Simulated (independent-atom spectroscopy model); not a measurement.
# Ba₂MgB₆O₁₂: X-ray fluorescence

Material: Ba₂MgB₆O₁₂, density 3.666 g/cm³ (from a DFT-relaxed cell). Calculated with the Sherman equation for a thick sample under monochromatic light: primary fluorescence only, ideal detector. Only a fixed set of main lines is modelled (Kα, Kβ; from Sc Lℓ, Lη, Lα, Lβ1-4,6,15, Lγ1-3; from Gd Mα and Mβ, which are rough), and Siegbahn partners within 80 eV are merged at their weighted mean. Lines under 1 keV or 0.3 % are left out.

Conditions: 20.216 keV photons, incidence 90°, take-off 30° from the surface.

| energy (keV) | assignment | relative intensity | depth (μm) |
| --- | --- | --- | --- |
| 3.954 | Ba Lℓ | 2.8 | 5.0 |
| 4.331 | Ba Lη | 1.5 | 6.3 |
| 4.465 | Ba Lα1,2 | 100.0 | 6.8 |
| 4.827 | Ba Lβ1 | 72.2 | 8.3 |
| 4.897 | Ba Lβ3,4 | 48.1 | 8.6 |
| 4.994 | Ba Lβ6 | 1.1 | 9.0 |
| 5.157 | Ba Lβ2,15 | 22.6 | 9.7 |
| 5.531 | Ba Lγ1 | 6.6 | 4.7 |
| 5.804 | Ba Lγ2,3 | 5.1 | 4.0 |

The depth is the 1/e sampling depth of each line in this geometry.

No peak is listed for Mg, B, O: its lines are not excited, lie outside the range or fall under the cut.
